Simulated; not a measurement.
Consider the following.

Ti$_{2}$Pd:
```xyz
3
Lattice="-1.5512 1.5512 4.9649 1.5512 -1.5512 4.9649 1.5512 1.5512 -4.9649" Properties=species:S:1:pos:R:3 pbc="T T T"
Ti     0.0000     0.0000     6.5942
Ti     0.0000     0.0000     3.3355
Pd     0.0000     0.0000     0.0000
```

This is the r²SCAN-relaxed structure.

All from the unnamed program at the r²SCAN level (PAW), unless another level is named. Estimate the density of states at the Fermi level.

0.58 states/eV per atom (mean over ±0.08 eV).

Predict the formation energy from the elements (no fitted shifts).

-0.46 eV/atom.

Space group I4/mmm (MoSi2 or CaC2 type). The first step of the workflow began from a Materials Project structure, measured or hypothetical; the Crystallography Open Database files this formula in space group No. 139, but the cells were not matched. Whether it is the stable phase at ambient conditions was not checked. The cell was relaxed with r²SCAN under the symmetry of its start; whether a distortion lowers the energy is not shown. No spin polarisation was allowed. The references are the lowest solids computed at this level, not always the standard phases. Scalar-relativistic: spin–orbit coupling is off unless named, which matters more the heavier the elements.

Potentials: the later of the program's two PAW sets.
